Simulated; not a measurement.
Task: Each is relaxed and computed with r²SCAN (plane waves, PAW). Which is the only one with a gap?
A. InP, P6_222 (In on 3c, P on 3d)
B. GaSb, P6_222 (Ga on 3d, Sb on 3c)
C. InSb, P6_422 (In on 3c, Sb on 3d)
D. NbP, I4_1md (Nb on 4a, P on 4a)

Result: A, InP, P6_222 (In on 3c, P on 3d). InP: gap 0.42 eV; InSb: metal; NbP: metal; GaSb: metal. Typed or built starts, not in the databases checked: InP, P6_222 (In on 3c, P on 3d); InSb, P6_422 (In on 3c, Sb on 3d); GaSb, P6_222 (Ga on 3d, Sb on 3c). Not the usual ambient phase: InP, P6_222 (In on 3c, P on 3d); InSb, P6_422 (In on 3c, Sb on 3d); GaSb, P6_222 (Ga on 3d, Sb on 3c). All cells were relaxed under the symmetry of their starts (and spin orders); stability against distortions was not tested throughout. Rows with no word on spin ran without spin polarisation. Scalar-relativistic: spin–orbit coupling is off unless named, which matters more the heavier the elements.

Potentials: the later of the program's two PAW sets.
